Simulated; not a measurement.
Starting cell, TiPbO3 (cubic perovskite):

```yaml
crystal:
  lattice:
    - [3.96654, 0.00000, 0.00000]
    - [0.00000, 3.96654, 0.00000]
    - [0.00000, 0.00000, 3.96654]
  atoms:
    - { symbol: Pb, position: [0.00000, 0.00000, 0.00000] }
    - { symbol: Ti, position: [0.50000, 0.50000, 0.50000] }
    - { symbol: O, position: [0.00000, 0.50000, 0.50000] }
    - { symbol: O, position: [0.50000, 0.50000, 0.00000] }
    - { symbol: O, position: [0.50000, 0.00000, 0.50000] }
```

In this cell atom 5 (O, nearest neighbour Ti at 1.983 Å; its periodic images, 4.0 Å or more away, move with it) is moved by u·(1.000, 0.000, 0.000) + v·(0.000, 0.000, 1.000); the rest is frozen.

Calculation: PBE (plane waves to 420 eV, PAW, scalar-relativistic). k mesh 7×7×7 (Γ-centred), Fermi-Dirac smearing 0.05 eV. Energies are smeared free energies. Spin-orbit coupling is left out, though Pb is heavy. The PAW data are the program's earlier set. This is a high-temperature form of TiPbO3. TiPbO3 is run without spin polarisation. TiPbO3 was relaxed with its symmetry unable to fall.

Changes of ΔE (meV/cell) from the point u = 0.000 Å, v = 0.000 Å when one coordinate moves alone (two changes are said to add if the coupling is within 5 % of the smaller one, nearly so within 20 %):

| point | change |
|---|---|
| u = 0.000 Å, v = -0.500 Å | 475.3 |
| u = 0.000 Å, v = -0.333 Å | 197.9 |
| u = 0.000 Å, v = -0.167 Å | 46.9 |
| u = -0.500 Å, v = 0.000 Å | 475.3 |
| u = -0.333 Å, v = 0.000 Å | 197.9 |
| u = -0.167 Å, v = 0.000 Å | 46.9 |
| u = 0.167 Å, v = 0.000 Å | 46.9 |
| u = 0.333 Å, v = 0.000 Å | 197.9 |
| u = 0.500 Å, v = 0.000 Å | 475.3 |
| u = 0.000 Å, v = 0.167 Å | 46.9 |
| u = 0.000 Å, v = 0.333 Å | 197.9 |
| u = 0.000 Å, v = 0.500 Å | 475.3 |

### Question
Do the two effects add at u = -0.500 Å, v = 0.333 Å? Give the computed change.

### Answer
The sum of the single changes is 475.3 + (197.9) = 673.2; the calculation gives 761.8, so the coupling contributes 88.6 (over 20 % of the smaller single change, not additive).

### Question
Do the two effects add at u = 0.167 Å, v = -0.500 Å? Give the computed change.

### Answer
The sum of the single changes is 46.9 + (475.3) = 522.2; the calculation gives 541.3, so the coupling contributes 19.1 (over 20 % of the smaller single change, not additive).

### Question
What is the change at u = -0.333 Å, v = -0.333 Å, where both move, and how far is it from the sum?

### Answer
The sum of the single changes is 197.9 + (197.9) = 395.8; the calculation gives 427.2, so the coupling contributes 31.4 (under 20 % of the smaller single change, nearly additive).

(A displaced cell: forces are minus the slopes of the energy, force constants its curvatures, and phonons follow from these.)
